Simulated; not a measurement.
BiTe under strain — Bi-209 nuclear quadrupole resonance

Cell: a structure deposited in the COD, relaxed with PBE at fixed cell and then changed (z compressed by 1 %, ions relaxed).

```cif
data_structure
_symmetry_space_group_name_H-M 'P 1'
_symmetry_Int_Tables_number 1
_cell_length_a 4.4220
_cell_length_b 4.4220
_cell_length_c 23.8095
_cell_angle_alpha 90.000
_cell_angle_beta 90.000
_cell_angle_gamma 120.000
_cell_volume 403.20
loop_
_atom_site_label
_atom_site_type_symbol
_atom_site_fract_x
_atom_site_fract_y
_atom_site_fract_z
_atom_site_occupancy
Bi1 Bi 0.00000 0.00000 0.12438 1
Bi2 Bi 0.00000 0.00000 0.87562 1
Bi3 Bi 0.33333 0.66667 0.29189 1
Bi4 Bi 0.66667 0.33333 0.70811 1
Bi5 Bi 0.66667 0.33333 0.46470 1
Bi6 Bi 0.33333 0.66667 0.53530 1
Te7 Te 0.33333 0.66667 0.05274 1
Te8 Te 0.66667 0.33333 0.94726 1
Te9 Te 0.66667 0.33333 0.20865 1
Te10 Te 0.33333 0.66667 0.79135 1
Te11 Te 0.00000 0.00000 0.36438 1
Te12 Te 0.00000 0.00000 0.63562 1
```

Sites (sets of like atoms) are named by element and the number of their first atom in this list.

The numbers come from a DFT calculation (PBE, plane waves and PAW, scalar-relativistic, 420 eV cutoff, Γ-centred 11×11×2 k-points, Fermi–Dirac smearing 0.05 eV).

Bi-209: I = 9/2, Q = -516.0 mb (year-2017 value). Static lattice, zero field.

Problem. Predict the zero-field Bi-209 lines of each site.

Solution. For I = 9/2 and η = 0 the lines are |C_Q|/24 times 1, 2, 3 and 4; η shifts the lowest up most.

| site | atoms | V_zz (10²¹ V/m²) | C_Q (MHz) | η | line frequencies (MHz) |
| --- | --- | --- | --- | --- | --- |
| Bi1 | 1, 2 | 0.57 | -7.09 | 0.00 | 0.295, 0.591, 0.886, 1.18 |
| Bi3 | 3, 4 | 2.37 | -29.5 | 0.00 | 1.23, 2.46, 3.69, 4.92 |
| Bi5 | 5, 6 | 6.25 | -77.9 | 0.00 | 3.25, 6.50, 9.74, 13.0 |

An axis of threefold or higher order runs through Bi1, Bi3 and Bi5, so V_zz lies along it and η is zero.

Spin–orbit coupling is left out, which by the program's warning shifts gradients at and beside heavy atoms such as Bi by some per cent, and by up to a factor of two. Newer work puts Q(²⁰⁹Bi) near −420 mb, which would lower these couplings by about a fifth. With a gap of 0.17 eV under a smearing of 0.05 eV the band edges are partly filled, so small gradients can hang on the smearing and the k-mesh.

The run behind this (12 atoms in its input) took 84 s on 4 threads of Intel Xeon Platinum 8259CL (Skylake/Cascade Lake), with a peak memory of 2.1 GiB. Launch command: `dft run input.yaml --threads 4 --pin off --max-ram 8192MiB --backend cpu --events-out ev --progress --plain --runs-dir out`. The host was shared with other jobs. The program was a development build.
